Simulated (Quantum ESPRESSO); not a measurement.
pw.x input (Quantum ESPRESSO 7.5; PBE, PseudoDojo stringent norm-conserving files, scalar-relativistic):

```
&CONTROL
  calculation = 'scf'
  pseudo_dir = './pseudo'
  outdir = './out'
  tprnfor = .true.
  tstress = .true.
/
&SYSTEM
  ibrav = 0
  nat = 4
  ntyp = 3
  ecutwfc = 114.0
  ecutrho = 456.0
  occupations = 'smearing'
  smearing = 'fd'
  degauss = 0.002
  nbnd = 31
/
&ELECTRONS
  conv_thr = 4e-10
/
ATOMIC_SPECIES
P 30.9738 P.upf
Ga 69.7230 Ga.upf
In 114.8180 In.upf
CELL_PARAMETERS angstrom
  2.001341810383   1.155475232965   6.556446810000
 -2.001341810383   1.155475232965   6.556446810000
 -0.000000000000  -2.310950465930   6.556446810000
ATOMIC_POSITIONS crystal
P   0.880618372000   0.880618372000   0.880618372000
P   0.370051394200   0.370051394200   0.370051394200
Ga   0.000010560100   0.000010560100   0.000010560100
In   0.499335673600   0.499335673600   0.499335673600
K_POINTS automatic
8 8 8 0 0 0
```

End of the output:

```

[...]
     the Fermi energy is     8.7256 ev
!    total energy              =    -923.33267043 Ry
     estimated scf accuracy    <          2.1E-10 Ry
     smearing contrib. (-TS)   =      -0.00000000 Ry
     internal energy E=F+TS    =    -923.33267043 Ry
     The total energy is F=E-TS. E is the sum of the following terms:
     one-electron contribution =    -759.97596234 Ry
     hartree contribution      =     383.12569419 Ry
     xc contribution           =    -116.11803072 Ry
     ewald contribution        =    -430.36437155 Ry
     convergence has been achieved in  10 iterations
     Forces acting on atoms (cartesian axes, Ry/au):
     atom    1 type  1   force =    -0.00000000    0.00000000    0.00074672
     atom    2 type  1   force =     0.00000000   -0.00000000   -0.00019886
     atom    3 type  2   force =     0.00000000    0.00000000    0.00033282
     atom    4 type  3   force =     0.00000000    0.00000000   -0.00088069
     Total force =     0.001218     Total SCF correction =     0.000017
     Computing stress (Cartesian axis) and pressure
          total   stress  (Ry/bohr**3)                   (kbar)     P=       27.79
   0.00018495   0.00000000  -0.00000000           27.21        0.00       -0.00
   0.00000000   0.00018495   0.00000000            0.00       27.21        0.00
   0.00000000  -0.00000000   0.00019685            0.00       -0.00       28.96
```
In a gapped system the printed Fermi energy is only some level inside the gap.

Spin-orbit coupling is not included.

Geometry relaxed with PBEsol.
